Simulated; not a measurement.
PbS:
```yaml
crystal:
  lattice:
    - [0.00000, 2.98717, 2.98717]
    - [2.98717, 0.00000, 2.98717]
    - [2.98717, 2.98717, 0.00000]
  atoms:
    - { symbol: S, position: [0.00000, 0.00000, 0.00000] }
    - { symbol: Pb, position: [0.50000, 0.50000, 0.50000] }
```

Relaxed with r²SCAN.

**Question.** Give charges and volumes of the independent atoms from Bader basins, r²SCAN (plane waves, PAW).

**Answer.** 

| atom | Bader charge (e) | Bader volume (Å³) |
|---|---|---|
| S1 | -1.06 | 28.6 |
| Pb2 | +1.06 | 24.7 |

Space group Fm-3m (rock salt). Symmetry was held in the r²SCAN relaxation; of distortions, only those at the zone centre were tested. Spin–orbit coupling is left out wherever it is not named.

Potentials: the later of the program's two PAW sets.
